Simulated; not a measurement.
B:
```yaml
crystal:
  lattice:
    - [2.92172, 0.00000, 0.00000]
    - [0.00000, 5.05462, 0.00000]
    - [0.00000, 0.00000, 33.00000]
  atoms:
    - { symbol: B, position: [0.00000, 0.32938, 0.45359] }
    - { symbol: B, position: [0.00000, 0.67062, 0.45359] }
    - { symbol: B, position: [0.50000, 0.16268, 0.45366] }
    - { symbol: B, position: [0.50000, 0.50000, 0.45125] }
    - { symbol: B, position: [0.50000, 0.83732, 0.45366] }
    - { symbol: B, position: [0.00000, 0.32938, 0.54641] }
    - { symbol: B, position: [0.00000, 0.67062, 0.54641] }
    - { symbol: B, position: [0.50000, 0.16268, 0.54634] }
    - { symbol: B, position: [0.50000, 0.50000, 0.54875] }
    - { symbol: B, position: [0.50000, 0.83732, 0.54634] }
```
The layer is periodic in x and y and isolated along z.

Relaxed with r²SCAN+D4. Special points in fractions of this cell's reciprocal vectors: Γ (0.000, 0.000, 0.000); X (0.500, 0.000, 0.000); S (0.500, 0.500, 0.000); Y (0.000, 0.500, 0.000).

### Question
List the band energies nearest the Fermi level at these points for r²SCAN+D4 (plane waves, PAW).

### Answer
In eV from the Fermi level; about four levels below and three above (degenerate sets whole), none deeper than 8.9 eV; … stands for higher levels left out; points with the same levels are listed once.

```tsv
k	below	above
Γ	-5.44 -4.14 -0.70 -0.05	0.00 0.14 0.17
X	-4.78 -2.34 -1.33 -0.43	0.88 3.47 3.60
S	-2.25 -1.40 -1.03 -0.15	0.36 1.11 2.02
Y	-3.11 -1.32 -1.12 -0.80	4.56 …
```

Space group Pmmm (bilayer, started AA). The layer was typed in or built on a layer type; whether it exists free-standing was not checked. The r²SCAN+D4 relaxation kept the symmetry of its start; whether a distortion lowers the energy is not shown.

Potentials: the later of the program's two PAW sets.
